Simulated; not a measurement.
### Question
Each is relaxed and computed with PBEsol in a plane-wave PAW code. Which is the only metal?
A) SiC, 4H polytype
B) SiO2, P4_12_12 (Si on 4a, O on 8b)
C) HfSiO4, I4_1/amd (Hf on 4a, Si on 4b, O on 16h)
D) SiRu, CsCl type

### Answer
D, SiRu, CsCl type. SiRu: metal; SiO2: gap 5.57 eV (direct); SiC: gap 2.12 eV (indirect); HfSiO4: gap 5.37 eV (indirect). Standing as an ambient phase not checked: SiRu, CsCl type. All cells were relaxed under the symmetry of their starts (and spin orders); stability against distortions was not tested throughout. Named crystals with no word on spin ran without spin polarisation. Scalar-relativistic: spin–orbit coupling is off unless named, which matters more the heavier the elements.

Potentials: the earlier of the program's two PAW sets. The files were generated under PBE; for other functionals the program regenerates the frozen cores, and for LDA and PBEsol the local potential too.
